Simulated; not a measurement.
One crystal and one scan (energy against volume) at two levels, PBE (plane waves to 420 eV, PAW, scalar-relativistic) and r2SCAN (plane waves to 500 eV, PAW, scalar-relativistic), each from its own relaxed cell and on its own mesh. The cell shown is that of PBE.

ZnCu2GeS4 (kesterite type, space group I-4)

```yaml
crystal:
  lattice:
    - [-2.67989, 2.67989, 5.32512]
    - [2.67989, -2.67989, 5.32512]
    - [2.67989, 2.67989, -5.32512]
  atoms:
    - { symbol: Cu, position: [0.00000, 0.00000, 0.00000] }
    - { symbol: Cu, position: [0.75000, 0.25000, 0.50000] }
    - { symbol: Zn, position: [0.25000, 0.75000, 0.50000] }
    - { symbol: Ge, position: [0.50000, 0.50000, 0.00000] }
    - { symbol: S, position: [0.62882, 0.61986, 0.49515] }
    - { symbol: S, position: [0.12470, 0.13367, 0.50485] }
    - { symbol: S, position: [0.38014, 0.87530, 0.00897] }
    - { symbol: S, position: [0.86633, 0.37118, 0.99103] }
```

The volume is varied about the relaxed value V₀ at fixed cell shape. The atoms relax within the cell's symmetry.

E stands for the smeared free energy. ZnCu2GeS4 is run without spin polarisation. The starting cell was built from the kesterite prototype, not taken from a measured structure. ZnCu2GeS4 was relaxed with its symmetry unable to fall. With the shape held, the modulus is that of even scaling; a crystal free to change shape is softer. Percentages come from the unrounded values.

Results of PBE:

```
Property                                                                     Result
---------------------------------------------------------------------------  ------
Lattice constant a (Å)                                                        5.360
Lattice constant c (Å)                                                        10.65
Relaxed volume (Å³/atom)                                                      19.12
Bulk modulus at fixed cell shape B₀ (third-order Birch-Murnaghan fit) (GPa)    72.8
```

**Question.** What does r2SCAN give for the same quantities?

**Answer.** 
```
quantity                                                                     r2SCAN     PBE − r2SCAN
---------------------------------------------------------------------------  ------  ---------------
Lattice constant a (Å)                                                        5.307  +0.053 (+1.0 %)
Lattice constant c (Å)                                                        10.53   +0.12 (+1.2 %)
Relaxed volume (Å³/atom)                                                      18.53   +0.59 (+3.2 %)
Bulk modulus at fixed cell shape B₀ (third-order Birch-Murnaghan fit) (GPa)    82.8    -10.0 (-12 %)
```

PBE gives the higher value for: lattice constant a; lattice constant c; relaxed volume. PBE gives the lower value for: bulk modulus at fixed cell shape B₀. Neither level is exact: the differences show how much the result hangs on the functional.

(Under strain, the slope of the energy per volume gives the stress and its curvature an elastic modulus.)
